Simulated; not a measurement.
Input file for the program:

Input:
```yaml
crystal:
  lattice:
    - [1.5546656557, -5.5431154554, 0.0]
    - [1.5546656557, 5.5431154554, 0.0]
    - [0.0, 0.0, 4.9319130166]
  atoms:
    - { symbol: Mo, position: [0.9067401201, 0.0932598799, 0.4979559906] }
    - { symbol: Mo, position: [0.0932598799, 0.9067401201, 0.9979559906] }
    - { symbol: P, position: [0.56985169, 0.43014831, 0.3796912965] }
    - { symbol: P, position: [0.43014831, 0.56985169, 0.8796912965] }
    - { symbol: P, position: [0.2969468063, 0.7030531937, 0.1973627128] }
    - { symbol: P, position: [0.7030531937, 0.2969468063, 0.6973627128] }
kpoints:
  mp_grid: { grid: [14, 14, 8] }
  band_path:
    path:
      - [[0.0, 0.0, 0.0], [-0.5, 0.5, 0.0], [-0.2696655533, 0.7303344467, 0.0]]  # Γ-Y-C_0
      - [[0.2696655533, 0.2696655533, 0.0], [0.0, 0.0, 0.0], [0.0, 0.0, 0.5], [0.2696655533, 0.2696655533, 0.5]]  # Σ_0-Γ-Z-A_0
      - [[-0.2696655533, 0.7303344467, 0.5], [-0.5, 0.5, 0.5], [-0.5, 0.5, 0.0]]  # E_0-T-Y
      - [[0.0, 0.0, 0.0], [0.0, 0.5, 0.0], [0.0, 0.5, 0.5], [0.0, 0.0, 0.5], [-0.5, 0.5, 0.5]]  # Γ-S-R-Z-T
    npoints: 10
basis: { xc_grid: 2 }
hamiltonian:
  xc: lda
  pseudopotentials: { paw: { folder: ./paw }, kind: paw }
scf:
  n_extra_bands: 12
  convergence: { dr2_threshold: 0.0000000001 }
  occupations: { method: gaussian, width: 0.05 }
checkpoint: { write: metal.run }
output:
  forces: true
  stress: true
  eigenvalues: true
  cutoff_correction: 700 eV
  dos:
    e_range: [-15.0, 12.0]
    de: 0.05
    nscf_kmesh: { grid: [21, 21, 13] }
    projected: { site_lists: { cell: [Mo, P] } }
```

Output (shortened):

```
Pseudopotential: Mo, paw, valence charge 14
Pseudopotential: P, paw, valence charge 5
Functional definition: SPW92
Crystal: 6 atoms, lattice volume = 85.003 Å³
Basis set: ecut = 420 eV, 1651 PW (Γ), exchange–correlation on 80×80×72 points (8 copies of the dense FFT grid, shifted against one another)
Bands: 36, of which v1, the nominal top of the filled ones, is band 24 counted from 1 (23 counted from 0)
Symmetry: 4 space group operations
Space group: Cmc21 (ITA 36), of the structure as read, at distance tolerance 4.4e-5 Å
k-points: 285 of 1568 (time reversal used)
SCF iter   1: F=—  HF=-12595.299249 eV  |F-HF|=—  |Δ(HF+E_count)|=         —  Δρ=8.24e-2  dr2=7.30e0  ethr=3.10e-3  ⟨swp⟩=6.7  Hψ=51264  notcnv=0  defer=197
preconditioner: auto → Kerker (q_TF=auto, 2.480 Å⁻¹)
SCF iter   2: F=—  HF=-12594.044167 eV  |F-HF|=—  |Δ(HF+E_count)|=    1.26e0  Δρ=4.68e-2  dr2=2.20e0  ethr=3.10e-3  ⟨swp⟩=2.8  Hψ=19865  notcnv=0  defer=1501
SCF iter   3: F=—  HF=-12593.523653 eV  |F-HF|=—  |Δ(HF+E_count)|=   5.21e-1  Δρ=5.29e-3  dr2=2.07e-2  ethr=3.10e-3  ⟨swp⟩=2.2  Hψ=14473  notcnv=0  defer=1501
SCF iter   4: F=—  HF=-12593.520282 eV  |F-HF|=—  |Δ(HF+E_count)|=   3.37e-3  Δρ=1.27e-3  dr2=2.04e-3  ethr=4.31e-5  ⟨swp⟩=2.8  Hψ=20402  notcnv=0  defer=1521
SCF iter   5: F=—  HF=-12593.519888 eV  |F-HF|=—  |Δ(HF+E_count)|=   3.93e-4  Δρ=4.82e-4  dr2=3.61e-4  ethr=4.26e-6  ⟨swp⟩=2.8  Hψ=14930  notcnv=0  defer=1521
SCF iter   6: F=—  HF=-12593.519826 eV  |F-HF|=—  |Δ(HF+E_count)|=   6.26e-5  Δρ=6.15e-5  dr2=7.40e-6  ethr=7.53e-7  ⟨swp⟩=2.1  Hψ=11231  notcnv=0  defer=1521
SCF iter   7: F=—  HF=-12593.519824 eV  |F-HF|=—  |Δ(HF+E_count)|=   1.71e-6  Δρ=8.46e-6  dr2=1.16e-7  ethr=1.54e-8  ⟨swp⟩=2.1  Hψ=11650  notcnv=0  defer=1521
SCF iter   8: F=—  HF=-12593.519825 eV  |F-HF|=—  |Δ(HF+E_count)|=   1.15e-6  Δρ=1.84e-6  dr2=2.81e-9  ethr=2.41e-10  ⟨swp⟩=2.3  Hψ=13425  notcnv=0  defer=1521
SCF iter  10: F=-12593.519825 eV  HF=-12593.519825 eV  |F-HF|=5.46e-12  |Δ(HF+E_count)|=  3.82e-11  Δρ=7.29e-8  dr2=4.83e-12  ethr=1.00e-12  ⟨swp⟩=11.5  Hψ=49333  notcnv=0
SCF 1 converged in 10 iterations: F = -12593.519825 eV  dr2 = 4.83e-12
NSCF: frozen V_eff on 114 k-points
NSCF: frozen V_eff on 847 k-points
SCF converged after 10 iterations
Free energy (F): -12593.519825 eV
Harris-Foulkes:  -12593.519825 eV  (|F-HF|=5.46e-12)
Internal energy: -12593.518412 eV  (E = F + TS)
E sigma→0 (E₀):  -12593.519119 eV
Entropy (-TS):   -0.001413 eV (-0.235 meV/atom)
Estimated correction to a cutoff of 700 eV: -0.003501 eV
Fermi energy:    15.018167 eV
--- Per-component energies (eV) ---
  E_band       = -117.395669
  E_kinetic    = 1138.522762
  E_local      = -2447.633403  (includes V_loc(G=0)·N_el)
  E_nonlocal   = 440.905016
  E_hartree    = 902.946261
  E_xc         = -647.685512
  E_vxc        = -694.944214  (∫ρ·V_xc dr)
  E_paw        = -8317.449351  (= ΣΔE_a)
  E_vpaw       = -360.138429  (= ΣTr[D̂ρ^β])
  E_aug_tail   = 0.000089  (compensation charges beyond the density's cutoff)
  E_ewald      = -3664.539311
  E_core_change = 1.415037  (= ΣΔE_core)
  E_smearing   = -0.001413  (= −TS)
  E_closure    = 0.000000  (closes the sum)
  Σ components = -12593.519825   (vs F -12593.519825, Δ=0.00e0)
  [band-id]    e_kinetic+e_local+e_nonlocal+2·e_hartree+e_vxc+e_vpaw+e_augmentation_tail = -117.395658   (vs E_band -117.395669, Δ=1.03e-5)
--- Forces (eV/Å), atoms counted from 1 ---
  atom   1  Mo     0.00000000    -0.00002973     0.00009027
  atom   2  Mo     0.00000000     0.00002973     0.00009027
  atom   3  P      0.00000000     0.00071252    -0.00071505
  atom   4  P      0.00000000    -0.00071252    -0.00071505
  atom   5  P      0.00000000     0.00121046     0.00062477
  atom   6  P      0.00000000    -0.00121046     0.00062477
  max |Σ_I F_I| component: 2.69e-8 eV/Å
--- Stress (GPa, compression-positive) ---
       -0.003489       0.000000       0.000000
        0.000000       0.003096       0.000000
        0.000000       0.000000       0.002903
  P = ⅓ Tr σ = 0.0008 GPa (0.008 kbar)
--- Band table (eV; the first three rows and the last of 285) ---
  k-point 0: bands = ["-45.7319", "-45.7145", "-19.9917", "-19.9430", "-19.9419", "-19.9199", "-19.8533", "-19.8463", "0.0754", "2.6364", "4.9029", "5.6463", "8.2728", "8.8126", "9.9569", "10.5088", "11.1469", "12.6245", "12.6490", "12.7211", "13.0085", …
  k-point 1: bands = ["-45.7312", "-45.7151", "-19.9912", "-19.9454", "-19.9421", "-19.9208", "-19.8518", "-19.8455", "0.1664", "2.5807", "4.9296", "5.4189", "8.3154", "8.9804", "9.3264", "11.0027", "11.3519", "12.3556", "12.5643", "12.6971", "13.3679", …
  k-point 2: bands = ["-45.7293", "-45.7170", "-19.9892", "-19.9543", "-19.9396", "-19.9233", "-19.8484", "-19.8437", "0.4328", "2.3598", "4.9941", "5.0896", "8.0117", "8.5281", "9.7654", "11.4187", "11.7498", "12.0712", "12.2715", "12.7623", "13.7578", …
  k-point 284: bands = ["-45.7231", "-45.7231", "-19.9842", "-19.9842", "-19.9314", "-19.9314", "-19.8353", "-19.8353", "1.8558", "1.8558", "3.6899", "3.6899", "9.5516", "9.5516", "10.7999", "10.7999", "12.0239", "12.0239", "12.2166", "12.2166", "13.4158", …
```

Cost: very roughly 2.7 core-minutes on shared cores.

Space group Cmc2_1. The workflow started from a Materials Project entry (that database holds measured and hypothetical structures alike); the Crystallography Open Database copy checked does not list it. Whether it is the stable phase at ambient conditions was not checked. Symmetry was held in the LDA relaxation; of distortions, only those at the zone centre were tested. No spin polarisation was allowed. Scalar-relativistic: spin–orbit coupling is off unless named, which matters more the heavier the elements.

Potentials: the earlier of the program's two PAW sets. The files were generated under PBE; for other functionals the program regenerates the frozen cores, and for LDA and PBEsol the local potential too.

The program is a plane-wave DFT code.
